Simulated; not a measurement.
Input:

Input:
```yaml
crystal:
  lattice:
    - [3.4521102198, 0.0, 0.0]
    - [-1.7260551099, 2.989615147, 0.0]
    - [0.0, 0.0, 45.0]
  periodic: [true, true, false]
  atoms:
    - { symbol: P, position: [0.3333333333, 0.6666666667, 0.3968241301] }
    - { symbol: Si, position: [0.6666666667, 0.3333333333, 0.4191580466] }
    - { symbol: P, position: [0.6666666667, 0.3333333333, 0.468558158] }
    - { symbol: Mo, position: [0.0, 0.0, 0.5] }
    - { symbol: P, position: [0.6666666667, 0.3333333333, 0.531441842] }
    - { symbol: Si, position: [0.6666666667, 0.3333333333, 0.5808419534] }
    - { symbol: P, position: [0.3333333333, 0.6666666667, 0.6031758699] }
kpoints:
  mp_grid: { grid: [12, 12, 1] }
hamiltonian:
  xc: r2scan
  dispersion: d4
  pseudopotentials: { kind: paw }
scf:
  occupations: { method: fixed }
output:
  optics: { e_range: [0.0, 10.0], de: 0.05, sigma: 0.1, bands: { spectra_wanted_up_to: 8 eV } }
```

Output (shortened):

```
output.optics: the spectra are integrated over the Brillouin zone by k·p interpolation around the k-points, where levels, occupations, output.optics.sigma and …
Pseudopotential: P, paw, valence charge 5
Pseudopotential: Si, paw, valence charge 4
Pseudopotential: Mo, paw, valence charge 14
Functional definition: r2SCAN
Crystal: 7 atoms, lattice volume = 464.422 Å³
Basis set: ecut = 500 eV, 11829 PW (Γ), exchange–correlation on 108×108×1440 points (64 copies of the dense FFT grid, shifted against one another)
Bands: 28, of which v1, the nominal top of the filled ones, is band 21 counted from 1 (20 counted from 0)
Symmetry: 12 space group operations
Space group: P-6m2 (ITA 187), of the structure as read, at distance tolerance 7.7e-5 Å
k-points: 19 of 144 (time reversal used)
SCF iter   1: F=—  HF=-9285.686705 eV  |F-HF|=—  |Δ(HF+E_count)|=         —  Δρ=4.33e-3  dr2=5.58e-1  dr2_τ=7.49e-2  ethr=1.77e-3  ⟨swp⟩=7.3  Hψ=3405  notcnv=0  defer=91
preconditioner: auto → Resta (q_TF=auto, 1.828 Å⁻¹)
SCF iter   2: F=—  HF=-9285.764450 eV  |F-HF|=—  |Δ(HF+E_count)|=   7.77e-2  Δρ=5.02e-3  dr2=6.35e-1  dr2_τ=2.12e-2  ethr=1.33e-3  ⟨swp⟩=4.6  Hψ=1164  notcnv=0  defer=92
SCF iter   3: F=—  HF=-9285.694356 eV  |F-HF|=—  |Δ(HF+E_count)|=   7.01e-2  Δρ=1.81e-3  dr2=1.38e-2  dr2_τ=6.57e-4  ethr=1.33e-3  ⟨swp⟩=3.5  Hψ=766  notcnv=0  defer=92
SCF iter   4: F=—  HF=-9285.699628 eV  |F-HF|=—  |Δ(HF+E_count)|=   5.27e-3  Δρ=7.32e-4  dr2=6.64e-3  dr2_τ=1.32e-4  ethr=3.29e-5  ⟨swp⟩=4.1  Hψ=1352  notcnv=0  defer=95
SCF iter   5: F=—  HF=-9285.699214 eV  |F-HF|=—  |Δ(HF+E_count)|=   4.14e-4  Δρ=3.66e-4  dr2=5.45e-4  dr2_τ=3.46e-5  ethr=1.58e-5  ⟨swp⟩=3.4  Hψ=894  notcnv=0  defer=95
SCF iter   6: F=—  HF=-9285.699447 eV  |F-HF|=—  |Δ(HF+E_count)|=   2.33e-4  Δρ=1.95e-4  dr2=5.78e-4  dr2_τ=3.47e-5  ethr=1.30e-6  ⟨swp⟩=3.6  Hψ=1330  notcnv=0  defer=95
SCF iter   7: F=—  HF=-9285.699388 eV  |F-HF|=—  |Δ(HF+E_count)|=   5.89e-5  Δρ=4.22e-5  dr2=1.66e-5  dr2_τ=1.26e-6  ethr=1.30e-6  ⟨swp⟩=2.3  Hψ=767  notcnv=0  defer=93
SCF iter   8: F=—  HF=-9285.699394 eV  |F-HF|=—  |Δ(HF+E_count)|=   5.83e-6  Δρ=8.59e-6  dr2=8.50e-7  dr2_τ=3.49e-8  ethr=3.95e-8  ⟨swp⟩=3.3  Hψ=1097  notcnv=0  defer=92
SCF iter  13: F=-9285.699423 eV  HF=-9285.699423 eV  |F-HF|=5.82e-11  |Δ(HF+E_count)|=  7.28e-11  Δρ=1.50e-8  dr2=1.13e-12  dr2_τ=1.42e-13  ethr=1.00e-12  ⟨swp⟩=20.2  Hψ=4124  notcnv=0
SCF 1 converged in 13 iterations: F = -9285.699423 eV  dr2 = 1.13e-12
NSCF: frozen V_eff on 19 k-points
Optics k sum: 0 of 19 k-points
Optics k sum: 1 of 19 k-points
Optics k sum: 2 of 19 k-points
Optics k sum: 3 of 19 k-points
Optics k sum: 4 of 19 k-points
Optics k sum: 5 of 19 k-points
Optics k sum: 6 of 19 k-points
Optics k sum: 7 of 19 k-points
Optics k sum: 8 of 19 k-points
Optics k sum: 9 of 19 k-points
Optics k sum: 10 of 19 k-points
Optics k sum: 11 of 19 k-points
Optics k sum: 12 of 19 k-points
Optics k sum: 13 of 19 k-points
Optics k sum: 14 of 19 k-points
Optics k sum: 15 of 19 k-points
Optics k sum: 16 of 19 k-points
Optics k sum: 17 of 19 k-points
Optics k sum: 18 of 19 k-points
Optics k sum: 19 of 19 k-points
Optics k sum: 0 of 19 k-points
Optics k sum: 1 of 19 k-points
Optics k sum: 2 of 19 k-points
Optics k sum: 3 of 19 k-points
Optics k sum: 4 of 19 k-points
Optics k sum: 5 of 19 k-points
Optics k sum: 6 of 19 k-points
Optics k sum: 7 of 19 k-points
Optics k sum: 8 of 19 k-points
Optics k sum: 9 of 19 k-points
Optics k sum: 10 of 19 k-points
Optics k sum: 11 of 19 k-points
Optics k sum: 12 of 19 k-points
Optics k sum: 13 of 19 k-points
Optics k sum: 14 of 19 k-points
Optics k sum: 15 of 19 k-points
Optics k sum: 16 of 19 k-points
Optics k sum: 17 of 19 k-points
Optics k sum: 18 of 19 k-points
Optics k sum: 19 of 19 k-points
NSCF: frozen V_eff on 1 k-points
NSCF: frozen V_eff on 1 k-points
NSCF: frozen V_eff on 1 k-points
output.optics: what the bands over the 54 summed would add to eps1, eps2 and the energy-loss function is held between a lower and an upper bound (10 Lanczos …
SCF converged after 13 iterations
Free energy (F): -9285.699423 eV
Harris-Foulkes:  -9285.699423 eV  (|F-HF|=5.82e-11)
Internal energy: -9285.699423 eV  (E = F + TS)
E sigma→0 (E₀):  -9285.699423 eV
Fermi energy:    -5.401031 eV
--- Per-component energies (eV) ---
  E_band       = -759.284871
  E_kinetic    = 808.542710
  E_local      = -124402.120962  (includes V_loc(G=0)·N_el)
  E_nonlocal   = 325.233903
  E_hartree    = 61638.722137
  E_xc         = -517.975976
  E_vxc        = -620.648771  (∫ρ·V_xc dr)
  E_paw        = -6559.553738  (= ΣΔE_a)
  E_vpaw       = -180.957644  (= ΣTr[D̂ρ^β])
  E_aug_tail   = 0.000016  (compensation charges beyond the density's cutoff)
  E_vtau       = 33.221643  (kinetic-family band-sum trace: ∫τ·v_τ [+ j·A + Jᵃ·Aᵃ] dr)
  E_ewald      = 59423.093335
  E_disp       = -0.903409  (pairwise vdW)
  E_core_change = -0.737438  (= ΣΔE_core)
  E_smearing   =  0.000000  (= −TS)
  E_closure    = 0.000000  (closes the sum)
  Σ components = -9285.699423   (vs F -9285.699423, Δ=0.00e0)
  [band-id]    e_kinetic+e_local+e_nonlocal+2·e_hartree+e_vxc+e_vpaw+e_augmentation_tail+e_vtau = -759.284832   (vs E_band -759.284871, Δ=3.89e-5)
--- Band table (eV; the first three rows and the last of 19) ---
  k-point 0: bands = ["-68.0756", "-41.4449", "-41.4449", "-41.3767", "-19.8732", "-19.7945", "-18.1142", "-16.5560", "-12.9524", "-10.7494", "-8.9156", "-8.4067", "-8.4067", "-7.0437", "-7.0437", "-6.6754", "-6.5884", "-6.5884", "-6.5385", "-6.5385", …
  k-point 1: bands = ["-68.0746", "-41.4579", "-41.4480", "-41.3744", "-19.7705", "-19.6924", "-18.0197", "-16.5082", "-12.8735", "-10.7256", "-8.8691", "-8.5597", "-8.3101", "-7.4732", "-7.3156", "-7.2056", "-7.1394", "-6.7932", "-6.7055", "-6.4635", …
  k-point 2: bands = ["-68.0719", "-41.4930", "-41.4562", "-41.3682", "-19.4661", "-19.3894", "-17.7508", "-16.3736", "-12.6666", "-10.7035", "-9.2596", "-8.8186", "-8.6084", "-8.5207", "-8.0502", "-7.5977", "-7.5331", "-7.2289", "-7.0786", "-6.5193", …
  k-point 18: bands = ["-68.0592", "-41.5934", "-41.5609", "-41.3387", "-16.6758", "-16.2617", "-16.2612", "-16.1996", "-14.0053", "-13.5306", "-11.4064", "-11.3465", "-10.4794", "-10.2335", "-9.3945", "-9.3172", "-8.9837", "-7.6210", "-7.3895", "-7.2543", …
  ° read free of the cell's end (the report's vacuum.weakly_bound_levels)
```

Cost: very roughly 10 core-minutes on shared cores.

The layer was typed in or built on a layer type; whether it exists free-standing was not checked. The r²SCAN+D4 relaxation kept the symmetry of its start; whether a distortion lowers the energy is not shown. The run is not spin-polarised. Scalar-relativistic: spin–orbit coupling is off unless named, which matters more the heavier the elements.

Potentials: the later of the program's two PAW sets.

The program is a plane-wave DFT code.
